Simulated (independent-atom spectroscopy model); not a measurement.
k-ratios are calculated against notional pure-element standards by Monte Carlo with 8000 tracks; absorption is included, secondary fluorescence is not, and H to Be give no line.

**Question.** At 15 keV and take-off angle 40° a compound of density 7.055 g/cm³ gives the k-ratios Mn Kα 0.486, Sb Lα 0.498. It holds only these elements. What is its simplest formula?

**Answer.** The composition follows by iterating the matrix correction: Mn₂Sb, with mass fractions Mn 47.4 %, Sb 52.6 %. The matrix corrections, mass fraction over k-ratio, are Mn 0.98, Sb 1.06; the escaping fractions of the generated X-rays are Mn 0.93, Sb 0.92.

Run: 0.62 s of CPU time on 1 thread of Intel(R) Xeon(R) Processor @ 2.60GHz (shared host), peak memory 0.87 GiB. The time includes the standards where they had not yet been cached.
